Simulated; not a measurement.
Mn$_{3}$Pt in space group P6_3/mmc (No. 194; Mn on 6h, Pt on 2d) at seven volumes, PBEsol (plane waves, PAW), shape and atoms relaxed at each. One row is withheld.

| V (Å³/atom) | P (GPa) |
|---|---|
| 10.462 | 35.25 |
| 10.807 | 21.38 |
| 11.152 | 9.75 |
| 11.497 | -0.01 |
| 11.842 | -8.16 |
| 12.186 | ? |
| 12.531 | -20.55 |

Fit the shown pressures and predict the withheld one.

Third-order Birch–Murnaghan: P = (3/2)B₀(x^(7/2) − x^(5/2))[1 + (3/4)(B′ − 4)(x − 1)] with x = (V₀/V)^(2/3). Least squares on the six rows gives V₀ = 11.497 Å³/atom, B₀ = 295.7 GPa, B′ = 4.96. At V = 12.186, x = 0.9619 and P = -14.90 GPa. The run itself gave -14.94 GPa.

The workflow started from a Materials Project entry (that database holds measured and hypothetical structures alike); the Crystallography Open Database copy checked does not list it. COD files the formula under space group No. 221. Whether it is the stable phase at ambient conditions was not checked. The cell was relaxed with PBEsol under the symmetry of its start; its stability against distortions is not shown here. The run is not spin-polarised. Spin–orbit coupling is left out wherever it is not named.

Potentials: the later of the program's two PAW sets.
